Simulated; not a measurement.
A starting guess for AlOF:

```yaml
crystal:
  lattice:
    - [-5.29350, 0.00000, 0.00000]
    - [-0.00357, -0.00543, -5.82794]
    - [-2.64277, -4.59318, 0.00000]
  atoms:
    - { symbol: Al, position: [0.00157, 0.83970, 0.52816] }
    - { symbol: Al, position: [0.53102, 0.16254, 0.46645] }
    - { symbol: Al, position: [0.47315, 0.49572, 0.00266] }
    - { symbol: O, position: [0.73332, 0.71591, 0.85540] }
    - { symbol: F, position: [0.85124, 0.04694, 0.41436] }
    - { symbol: O, position: [0.41245, 0.38009, 0.73167] }
    - { symbol: F, position: [0.26683, 0.95472, 0.58503] }
    - { symbol: F, position: [0.58653, 0.28527, 0.14855] }
    - { symbol: O, position: [0.14388, 0.61910, 0.26771] }
```

Q: What pressure and largest force component does the unnamed program at the PBE level (PAW) find here?

A: 0.6 GPa and 6.00 eV/Å.

Q: Cell and atoms are relaxed under the start's symmetry. What changes?

A: The volume grows by 2.0 % and the energy changes by -180 meV/atom; space group P1. Structure at the end of this first relaxation, on a coarse k-mesh:
```yaml
crystal:
  lattice:
    - [-5.20260, -0.01173, 0.05016]
    - [0.05171, -0.08704, -5.75784]
    - [-2.60757, -4.83128, -0.03905]
  atoms:
    - { symbol: Al, position: [0.98320, 0.79067, 0.52903] }
    - { symbol: Al, position: [0.53910, 0.19177, 0.48096] }
    - { symbol: Al, position: [0.45896, 0.52231, 0.00135] }
    - { symbol: O, position: [0.71422, 0.74759, 0.85844] }
    - { symbol: F, position: [0.84540, 0.01755, 0.38626] }
    - { symbol: O, position: [0.43173, 0.35097, 0.76017] }
    - { symbol: F, position: [0.27024, 0.97800, 0.52630] }
    - { symbol: F, position: [0.61743, 0.31805, 0.16349] }
    - { symbol: O, position: [0.13973, 0.58309, 0.29399] }
```

The start of the workflow was typed in or built on a structure type; neither database checked (COD, Materials Project) lists it. Whether it is the stable phase at ambient conditions was not checked. The cell was relaxed with PBE; its stability against distortions is not shown here.

Potentials: the earlier of the program's two PAW sets.
